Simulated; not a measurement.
The elements of this relaxed trial crystal are hidden behind letters.

```
lattice vectors (Å)
  22.2083    0.0000    0.0000
   0.0000    1.5841    2.3485
   0.0000   -1.5841    2.3485
fractional positions
X 0.7043 0.2563 0.2563
X 0.2957 0.2563 0.2563
X 0.8118 0.7666 0.7666
X 0.5967 0.7546 0.7546
X 0.4033 0.7546 0.7546
X 0.1882 0.7666 0.7666
Z 0.9082 0.2790 0.2790
Z 0.5000 0.2534 0.2534
Z 0.0918 0.2790 0.2790
Z 0.0000 0.6285 0.6285
```

Method: DFT PBE, scalar-relativistic, plane waves, PAW. The final run on the 10-atom cell used 420 eV, a Γ-centred 2×14×14 mesh, 0.10 eV smearing and no spin polarisation.

| Property | Result |
| --- | --- |
| Space group | Amm2 (No. 38) |
| Conventional cell | a = 22.208 Å, b = 3.168 Å, c = 4.697 Å |
| Volume per atom | 16.52 Å³ |
| Density | 14.97 g/cm³ |
| Energy over the elements | 0.00 eV/atom |
| Gap on the 2×14×14 mesh of the 10-atom cell | 0 eV (a metal) |

Energies are uncorrected and count from the elements' standard states at the same level.

Question: X is a d-block element of period 6 and Z is a d-block element of period 5. Which elements are they?

Answer: X = Ta, Z = Ru, so the formula is Ta3Ru2. Density times volume gives a mean mass of 14.97 × 16.52/1.6605 = 148.9 u per atom, and this set has 149.0 u. Ta on its first site has 8 Ta at 2.83–2.87 Å and 6 Ta at 3.17–3.38 Å; Ta on its second site is surrounded by 2 Ru at 2.67 Å, 6 Ta at 2.83–2.86 Å, 2 Ru at 3.14–3.22 Å and 4 Ta at 3.17–3.38 Å; Ru on a site of symmetry m has 7 Ru at 2.62–2.83 Å, 2 Ta at 2.67 Å, 2 Ta at 3.14–3.22 Å and 2 Ru at 3.17 Å; 3 more sites not described. Other sets within the hints have nearly the same mass, so mass alone doesn't settle it; this one was computed.

These runs have no spin–orbit coupling, which can matter for Ta. This cell was reached by moving the atoms of another relaxed cell at random and relaxing again, last within the group found; it had no such test of its own.

Run times: 3 of the runs behind this (inputs of 10 atoms; 1 unconverged or failed) lasted 6.4 s to 4.7 min of wall time each, on 4 threads of Arm Neoverse V1. Of these: PBE single point, 6.4 s; PBE cell relaxation, 4.7 min. Launch command: `dft run input.yaml --threads 4 --pin off --max-ram 8192MiB --backend cpu --events-out ev --progress --plain --runs-dir out`. This isn't a like-for-like benchmark. The hosts were shared with other jobs. The program was a development build.
